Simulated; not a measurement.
BaCd2Sb2:
```
CELL_PARAMETERS angstrom
      4.86258     0.00000     0.00000
     -2.43129     4.21112     0.00000
      0.00000     0.00000     8.13927
ATOMIC_POSITIONS crystal
  Ba 0.00000 0.00000 0.00000
  Cd 0.66667 0.33333 0.63294
  Cd 0.33333 0.66667 0.36706
  Sb 0.66667 0.33333 0.26241
  Sb 0.33333 0.66667 0.73759
```

Relaxed with PBE. Special points in fractions of this cell's reciprocal vectors: Γ (0.000, 0.000, 0.000); M (0.500, 0.000, 0.000); K (0.333, 0.333, 0.000); A (0.000, 0.000, 0.500); L (0.500, 0.000, 0.500); H (0.333, 0.333, 0.500).

List the band energies nearest the Fermi level at these points for PBE (plane waves, PAW).

In eV from the Fermi level; about four levels below and three above (degenerate sets whole), none deeper than 8.9 eV; points with the same levels are listed once.

```json
[
 {"k": "Γ", "below": "-3.93 -1.04 -1.04 -0.14", "above": "0.12 0.12 0.20"},
 {"k": "M", "below": "-1.85 -1.62 -1.61 -1.14", "above": "0.70 2.35 2.48"},
 {"k": "K", "below": "-2.99 -1.52 -1.52 -1.33", "above": "2.37 2.37 2.84"},
 {"k": "A", "below": "-0.63 -0.63 -0.54 -0.54 -0.03", "above": "1.38 2.31 2.31"},
 {"k": "L", "below": "-1.99 -1.92 -0.68 -0.60", "above": "0.99 1.47 1.80"},
 {"k": "H", "below": "-2.54 -2.01 -1.38 -1.38", "above": "1.81 1.81 3.31"}
]
```

Space group P-3m1. The first step of the workflow began from a Materials Project structure, measured or hypothetical; the Crystallography Open Database copy checked does not list it. Whether it is the stable phase at ambient conditions was not checked. Symmetry was held in the PBE relaxation; its stability against distortions is not shown here. A small band overlap can be real or an error of a semilocal functional. The Fermi level of a semimetal is unsure by some 0.05 eV on such meshes. Spin–orbit coupling is left out wherever it is not named.

Potentials: the later of the program's two PAW sets.
